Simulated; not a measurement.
WSe2:
```yaml
crystal:
  lattice:
    - [3.25000, 0.00000, 0.00000]
    - [-1.62500, 2.81458, 0.00000]
    - [0.00000, 0.00000, 12.81897]
  atoms:
    - { symbol: W, position: [0.66667, 0.33333, 0.75000] }
    - { symbol: W, position: [0.33333, 0.66667, 0.25000] }
    - { symbol: Se, position: [0.33333, 0.66667, 0.88001] }
    - { symbol: Se, position: [0.66667, 0.33333, 0.11999] }
    - { symbol: Se, position: [0.66667, 0.33333, 0.38001] }
    - { symbol: Se, position: [0.33333, 0.66667, 0.61999] }
```

Cartesian axes are those of the cell as given.

Q: Give the high-frequency dielectric tensor and the Born effective charge tensors of the independent atoms from DFPT, LDA (plane waves, PAW).

A: 
ε∞:
```
15.3  0.00  0.00
0.00  15.3  0.00
0.00  0.00  8.06
```
Z* of atom 1 (W), rows: field, columns: displacement, in e:
```
-1.35   0.00   0.00
 0.00  -1.35   0.00
 0.00   0.00  -0.90
```
Z* of atom 3 (Se), rows: field, columns: displacement, in e:
```
0.68  0.00  0.00
0.00  0.68  0.00
0.00  0.00  0.45
```

Space group P6_3/mmc. Symmetry was held in the LDA relaxation; phonons on a q-mesh show no instability. The run is not spin-polarised. A crystal of weakly bound layers computed without a dispersion correction: the cell and the soft elastic constants depend strongly on that. Spin–orbit coupling is left out wherever it is not named.

Potentials: the earlier of the program's two PAW sets. The files were generated under PBE; for other functionals the program regenerates the frozen cores, and for LDA and PBEsol the local potential too.
